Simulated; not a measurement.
Ni$_{3}$N:
```
CELL_PARAMETERS angstrom
      0.00000     2.70830     2.70830
      2.70830     0.00000     2.70830
      2.70830     2.70830     0.00000
ATOMIC_POSITIONS crystal
  N  0.00000 0.00000 0.00000
  Ni 0.50000 0.50000 0.50000
  Ni 0.25000 0.25000 0.25000
  Ni 0.75000 0.75000 0.75000
```
The run is spin-polarised; directions of the spins, atom by atom: 0 ↑ ↑ ↑.

Relaxed with PBE. Special points in fractions of this cell's reciprocal vectors: Γ (0.000, 0.000, 0.000); X (0.500, 0.000, 0.500); U (0.625, 0.250, 0.625); K (0.375, 0.375, 0.750); L (0.500, 0.500, 0.500); W (0.500, 0.250, 0.750).

Task: List the band energies nearest the Fermi level at these points for DFT-PBE with PAW potentials.

Result: In eV from the Fermi level; about four levels below and three above (degenerate sets whole), none deeper than 8.9 eV; … stands for higher levels left out; points with the same levels are listed once.

```tsv
k	below	above
Γ ↑	-0.63 -0.63 -0.47 -0.47	0.23 0.23 0.23
X ↑	-0.50 -0.44 -0.40 -0.40	1.57 4.49 6.06
U ↑	-0.48 -0.41 -0.38 -0.35	2.23 4.17 4.60
L ↑	-0.88 -0.72 -0.72 -0.18	0.67 0.67 3.59
W ↑	-0.98 -0.98 -0.36 -0.36 -0.19	3.49 3.81 …
Γ ↓	-0.38 -0.38 -0.26 -0.26	0.40 0.40 0.40
X ↓	-0.72 -0.55 -0.30 -0.27	0.07 0.07 1.79
U ↓	-0.98 -0.48 -0.22 -0.21	0.03 0.08 2.38
L ↓	-0.49 -0.47 -0.47 -0.10	0.97 0.97 3.67
W ↓	-0.65 -0.65 -0.11 -0.11	0.28 3.63 3.85
```

Space group Fm-3m. A made-up cell: these elements were put on the sites of a structure type; neither database checked (COD, Materials Project) lists it. Its standing as an ambient phase is unchecked. Symmetry was held in the PBE relaxation; whether a distortion lowers the energy is not shown. Magnetic state: ferromagnetic, the only order run, not a proven ground state. No Hubbard U is applied.

Potentials: the earlier of the program's two PAW sets.
